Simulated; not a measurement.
**Question.** S in space group P2/c (No. 13; Pearson symbol mP32) is relaxed with r²SCAN+D4 (plane waves, PAW). What lattice parameters of the conventional cell result?

**Answer.** a = 8.193 Å, b = 13.160 Å, c = 9.155 Å, β = 122.4°.

**Question.** Give the free coordinates with the occupied sites.

**Answer.** In one choice of origin and axes:

| atom | site | symmetry | x | y | z |
|---|---|---|---|---|---|
| S | 4g | 1 | 0.3510 | 0.6546 | 0.1785 |
| S | 4g | 1 | 0.1867 | 0.4206 | 0.1629 |
| S | 4g | 1 | 0.2548 | 0.5567 | 0.2916 |
| S | 4g | 1 | 0.4147 | 0.3221 | 0.3006 |
| S | 4g | 1 | 0.0809 | 0.2057 | 0.8829 |
| S | 4g | 1 | 0.2468 | 0.0286 | 0.5277 |
| S | 4g | 1 | 0.6890 | 0.1088 | 0.5359 |
| S | 4g | 1 | 0.1489 | 0.1254 | 0.3211 |

**Question.** Is it a metal or does it have a gap at this level?

**Answer.** A gap of 2.40 eV.

The first step of the workflow began from a Materials Project structure, measured or hypothetical; the Crystallography Open Database files this formula in space group No. 13, but the cells were not matched. It is not the phase usual at ambient conditions (space group No. 70). Symmetry was held in the r²SCAN+D4 relaxation; whether a distortion lowers the energy is not shown.

Potentials: the earlier of the program's two PAW sets.
